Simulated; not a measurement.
**HfS, first-principles data**

HfS:
```cif
data_HfS
_chemical_formula_sum 'Hf1 S1'
_space_group_name_H-M_alt 'P-6m2'
_space_group_IT_number 187
_space_group_name_Hall 'P -6 2'
_cell_length_a 3.39723
_cell_length_b 3.39723
_cell_length_c 3.45335
_cell_angle_alpha 90.000
_cell_angle_beta 90.000
_cell_angle_gamma 120.000
loop_
_atom_site_label
_atom_site_type_symbol
_atom_site_symmetry_multiplicity
_atom_site_Wyckoff_symbol
_atom_site_fract_x
_atom_site_fract_y
_atom_site_fract_z
_atom_site_occupancy
Hf1 Hf 1 a 0.00000 0.00000 0.00000 1
S1 S 1 f 0.66667 0.33333 0.50000 1
```

Space group P-6m2 (No. 187); conventional cell a = b = 3.397 Å, c = 3.453 Å, α = β = 90.00°, γ = 120.00°.

Method: PBE (plane waves, PAW). Structure relaxed to zero pressure with the same functional. Other levels are named where they apply.

**Cell and energy**

| Quantity | Result |
|---|---|
| Volume per atom | 17.26 Å³ |
| Density | 10.13 g/cm³ |
| Formation energy from the elements (no fitted shifts) | -1.49 eV/atom |

**Electronic structure**

| Property | Value |
|---|---|
| Electronic character | metallic (no gap) |
| Density of states at the Fermi level | 0.04 states/eV per atom (mean over ±0.08 eV) |

The first step of the workflow began from a Materials Project structure, measured or hypothetical; the Crystallography Open Database copy checked does not list it. Whether it is the stable phase at ambient conditions was not checked. The cell was relaxed with PBE under the symmetry of its start; its stability against distortions is not shown here. The run is not spin-polarised. A small band overlap can be real or an error of a semilocal functional. The references are the lowest solids computed at this level, not always the standard phases. Scalar-relativistic: spin–orbit coupling is off unless named, which matters more the heavier the elements.

Potentials: the earlier of the program's two PAW sets.
